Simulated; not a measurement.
The relaxed structure here is a generated cell of MnGe2: the first start was made by placing the elements on the sites of a structure type, and the end was not matched to a known phase here, so it may be hypothetical.

One stationary structure of MnGe2. Computed with r2SCAN (plane waves to 500 eV, PAW, scalar-relativistic).

```xyz
6
Lattice="0.0000 5.2242 5.2242 5.2242 0.0000 5.2242 5.2242 5.2242 0.0000" Properties=species:S:1:pos:R:3 pbc="T T T"
Ge     6.5302     6.5302     6.5302
Ge     6.5302     3.9181     3.9181
Ge     3.9181     6.5302     3.9181
Ge     3.9181     3.9181     6.5302
Mn     7.8363     7.8363     7.8363
Mn     5.2242     5.2242     5.2242
```

### Question
Determine the symmetry and give the standard cell with its independent sites.

### Answer
Space group Fd-3m, origin choice 1 (No. 227); a = b = c = 10.448 Å, α = β = γ = 90.00°

```json
[
 {"atom": "Ge", "site": "16c", "symmetry": ".-3m", "x": "0.1250", "y": "0.1250", "z": "0.1250"},
 {"atom": "Mn", "site": "8a", "symmetry": "-43m", "x": "0.0000", "y": "0.0000", "z": "0.0000"}
]
```

This is the AFLOW prototype A2B_cF24_227_c_a (C9, as in SiO2).

### Question
Give the shortest distances between elements (the closest pairs, up to four, under 3.6 Å).

### Answer
Ge–Mn 2.26 Å.

The volume per atom is 47.53 Å³. The density is 2.33 g/cm³ and the band gap comes out as zero (metallic). The density of states at the Fermi level is about 0.53 states/eV/atom (0.05 eV Fermi–Dirac broadening, 8×8×8 k-mesh) and the net magnetic moment is 0.60 μB/atom.

Spin state reached: a net moment of 3.58 μB per cell, with small moments on Ge (about 0.15 μB each) opposed to it. The absolute moment is 7.17 μB per cell, so much of the spin density cancels. Other spin orders were not compared, so this may not be the magnetic ground state. r2SCAN tends to overstate moments in metals.

The run could not lose the symmetry of its start: the end is stationary, and may be a saddle point rather than a minimum.

All atoms sit on sites fixed by symmetry, so only the cell could relax.
